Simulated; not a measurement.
An input:

Input:
```yaml
crystal:
  lattice:
    - [-2.0547376702, 2.0547376702, 2.0547376702]
    - [2.0547376702, -2.0547376702, 2.0547376702]
    - [2.0547376702, 2.0547376702, -2.0547376702]
  atoms:
    - { symbol: Eu, position: [0.0, 0.0, 0.0], spin: 7.19 }
kpoints:
  mp_grid: { grid: [14, 14, 14] }
basis: { xc_grid: 2 }
hamiltonian:
  xc: lda
  pseudopotentials: { kind: paw }
magnetization: { spin_polarized: true }
scf:
  occupations: { method: gaussian, width: 0.1 }
relax:
  f_tol: 0.002
  max_steps: 60
  cell: { stress_tol: 0.008 }
output: { eigenvalues: true, populations: true }
```

How many symmetry operations and irreducible k-points will the run report?

48 operations, 104 of 2744 k-points.

With a cutoff of 420 eV, how many plane waves at Γ?

675.

It took around 40 core-seconds (rough) on shared server cores.

Space group Im-3m (bcc (W type)). The LDA relaxation kept the symmetry of its start. The runs shown start from the moments given; the last run of the workflow is ferromagnetic, chosen from 3 collinear starts compared on coarse meshes (ties went to the first, and starts can fall back to one state), not a proven ground state. Textbook magnetic order: helical. Caveat: open 4f shells can settle in a state that is not the lowest. No Hubbard U is applied. Spin–orbit coupling is left out wherever it is not named.

Potentials: the later of the program's two PAW sets.

The program is a plane-wave DFT code.
